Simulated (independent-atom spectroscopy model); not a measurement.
Calculated: specular X-ray reflectivity by Parratt recursion with Névot-Croce roughness and Henke factors; no beam divergence or background; θ is the grazing angle of incidence, not 2θ. Photon energy 10000 eV (λ = 1.2398 Å).

Task: A film of TiO₂ lies on GaAs (density 5.32 g/cm³, roughness 0.94 nm). What thickness, density and surface roughness give this curve?

(θ (°), log₁₀ R): (0.070, -0.01), (0.090, -0.01), (0.110, -0.02), (0.130, -0.02), (0.150, -0.03), (0.170, -0.03), (0.190, -0.05), (0.210, -0.07), (0.230, -0.29), (0.250, -0.53), (0.270, -1.32), (0.290, -1.29), (0.310, -1.33), (0.330, -1.69), (0.350, -1.96), (0.370, -1.87), (0.390, -1.91), (0.410, -2.17), (0.430, -2.43), (0.450, -2.39), (0.470, -2.35), (0.490, -2.48), (0.510, -2.73), (0.530, -2.85), (0.550, -2.78), (0.570, -2.78), (0.590, -2.93), (0.610, -3.14), (0.630, -3.20), (0.650, -3.14), (0.670, -3.15), (0.690, -3.30), (0.710, -3.49), (0.730, -3.53), (0.750, -3.48), (0.770, -3.49), (0.790, -3.62), (0.810, -3.79), (0.830, -3.84), (0.850, -3.79), (0.870, -3.81), (0.890, -3.92), (0.910, -4.07), (0.930, -4.13), (0.950, -4.10), (0.970, -4.11), (0.990, -4.20), (1.010, -4.34), (1.030, -4.40), (1.050, -4.39)

Result: The curve was made with thickness 33.8 nm, density 3.88 g/cm³ and roughness 0.61 nm. In a fit the fringe spacing fixes the thickness, the fringe contrast the density (the film is lighter than the substrate, whose critical angle can dominate), and the decay at high angle the roughness. Three successive clear minima on this grid, from 0.73° to 0.93°, give λ/(2Δsin θ) ≈ 36 nm without a refraction correction.
